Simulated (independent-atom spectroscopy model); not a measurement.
X-ray reflectivity of Pd / Al / SiC / Al₂O₃

Model calculation of the specular X-ray reflectivity by Parratt recursion with Névot-Croce roughness and Henke factors; no beam divergence or background; θ is the grazing angle of incidence, not 2θ. Photon energy 6930.3 eV; layers from the top.

| layer | density (g/cm³) | thickness (nm) | roughness of its top (nm) |
| --- | --- | --- | --- |
| Pd | 11.55 | 20.5 | 0.36 |
| Al | 2.56 | 8.45 | 0.58 |
| SiC | 3.15 | 30.3 | 0.79 |
| Al₂O₃ | 3.95 | substrate | 0.13 |

(θ (°), log₁₀ R): (0.070, -0.01), (0.090, -0.02), (0.110, -0.02), (0.130, -0.02), (0.150, -0.03), (0.170, -0.03), (0.190, -0.04), (0.210, -0.04), (0.230, -0.05), (0.250, -0.05), (0.270, -0.06), (0.290, -0.06), (0.310, -0.07), (0.330, -0.08), (0.350, -0.08), (0.370, -0.09), (0.390, -0.10), (0.410, -0.12), (0.430, -0.13), (0.450, -0.15), (0.470, -0.18), (0.490, -0.21), (0.510, -0.27), (0.530, -0.35), (0.550, -0.51), (0.570, -0.75), (0.590, -0.96), (0.610, -0.97), (0.630, -0.93), (0.650, -0.95), (0.670, -1.07), (0.690, -1.30), (0.710, -1.57), (0.730, -1.79), (0.750, -1.83), (0.770, -1.64), (0.790, -1.49), (0.810, -1.47), (0.830, -1.53), (0.850, -1.63), (0.870, -1.79), (0.890, -2.08), (0.910, -2.50), (0.930, -2.52), (0.950, -2.26), (0.970, -2.11), (0.990, -2.01), (1.010, -1.93), (1.030, -1.94), (1.050, -2.06)

The reflectivity stays below one half from 0.53° on. Away from its ends the grid shows 3 minima deeper than 0.02 in log₁₀ R, and log₁₀ R is -2.1 at 1.05°.
